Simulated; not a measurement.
Co (nearly hcp (Mg type), space group No. 164, but No. 194 at the smallest volume) at seven volumes, plane-wave PAW r²SCAN, shape and atoms relaxed at each. One row is withheld.

```
V (Å³/atom)  P (GPa)
-----------  -------
9.690          26.10
10.009         15.61
10.329             ?
10.648          0.02
10.967         -5.81
11.287        -10.56
11.606        -14.69
```

### Question
Fit the shown pressures and predict the withheld one.

### Answer
P = (3/2)B₀(x^(7/2) − x^(5/2))[1 + (3/4)(B′ − 4)(x − 1)] with x = (V₀/V)^(2/3). Least squares on the six rows gives V₀ = 10.649 Å³/atom, B₀ = 214 GPa, B′ = 5.38. At V = 10.329, x = 1.0205 and P = 7.09 GPa. The run itself gave 7.19 GPa.

Space group P-3m1 (nearly hcp (Mg type)). The cell lies within 0.15 Å of space group P6_3/mmc (hcp (Mg type)), which the relaxation reaches at the smallest volume. At the others the layers along c end unevenly spaced, the more so the larger the volume, whereas in real hcp cobalt they are evenly spaced. Symmetry was held in the r²SCAN relaxation. Spin order of the final state: ferromagnetic, chosen from 5 collinear starts compared on coarse meshes (ties went to the first, and starts can fall back to one state), not a proven ground state. Textbook magnetic order: ferromagnetic. Other orbital occupations within this spin state were not tried.

Potentials: the earlier of the program's two PAW sets. The files were generated under PBE; for other functionals the program regenerates the frozen cores, and for LDA and PBEsol the local potential too.
